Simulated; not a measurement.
A starting guess for SnIr:

```xyz
6
Lattice="5.6322 0.0000 0.0000 -2.8161 4.8776 0.0000 0.0000 0.0000 4.4958" Properties=species:S:1:pos:R:3 pbc="T T T"
Ir    -1.4080     2.4388     0.0000
Ir     2.8161     0.0000     0.0000
Ir     1.4080     2.4388     0.0000
Sn     2.8161     1.6259     2.2479
Sn     0.0000     3.2517     2.2479
Sn     0.0000     0.0000     0.0000
```

What pressure does PBE in a plane-wave PAW code find here?

-1.8 GPa.

Cell and atoms are relaxed under the start's symmetry. What changes?

The volume shrinks by 1.4 % and the energy changes by -9 meV/atom; space group P6/mmm. Structure at the end of this first relaxation, on a coarse k-mesh:
```xyz
6
Lattice="5.6608 0.0000 0.0000 -2.8304 4.9024 0.0000 0.0000 0.0000 4.3896" Properties=species:S:1:pos:R:3 pbc="T T T"
Ir    -1.4152     2.4512     0.0000
Ir     2.8304     0.0000     0.0000
Ir     1.4152     2.4512     0.0000
Sn     2.8304     1.6341     2.1948
Sn     0.0000     3.2683     2.1948
Sn     0.0000     0.0000     0.0000
```

The start of the workflow was typed in or built on a structure type; neither database checked (COD, Materials Project) lists it. COD files the formula under space group No. 194. Its standing as an ambient phase is unchecked. The PBE relaxation kept the symmetry of its start; its stability against distortions is not shown here. The run is not spin-polarised. Spin–orbit coupling is left out wherever it is not named.

Potentials: the earlier of the program's two PAW sets.
